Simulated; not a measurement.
How far is this GeBr₄ from the hull?

Theory: DFT PBE, scalar-relativistic, plane waves, PAW. All cells share a 420 eV cutoff and Γ-centred k meshes spaced about 0.3 Å⁻¹ or finer (0.25 for metals, 2π included). No spin polarisation.

Formation energies are uncorrected and refer to the elements' standard structures at the same level. The references include crystalline Br.

All energies are static (0 K, no zero-point motion). Weakly bound directions are ill-defined at this level, which has no dispersion term (P2_12_12, Pa-3), and this can change margins and order among such cells. The reference form of Br is held partly by dispersion forces, which this level lacks.

The competitors are the elements and 2 reference phases of this chemical system (from databases or known types: GeBr2, GeBr4), relaxed at the same level; other known phases may be missing.

The candidate was reached from: random cell.

```
CELL_PARAMETERS angstrom
6.97064 0.00000 0.00000
0.00000 10.85217 0.00000
0.00000 0.00000 6.57089
ATOMIC_POSITIONS crystal
Ge 0.00000 0.00000 0.74914
Ge 0.50000 0.50000 0.25086
Br 0.30671 0.62155 0.45317
Br 0.69329 0.37845 0.45317
Br 0.80671 0.87845 0.54683
Br 0.19329 0.12155 0.54683
Br 0.18885 0.87516 0.95085
Br 0.81115 0.12484 0.95085
Br 0.68885 0.62484 0.04915
Br 0.31115 0.37516 0.04915
```

Problem. Is it stable, and against what?

Solution. Too close to call. Its formation energy is -0.634 eV/atom. The lowest competing phase at this composition is this:

```
phase     space group  source  share of atoms  ΔE_f (eV/atom)
GeBr4  Pa-3 (No. 205)     COD          1.0000          -0.635
```

The candidate lies level with this phase within the noise. The candidate matches no cell in the subsets of the Crystallography Open Database and the Materials Project at hand.
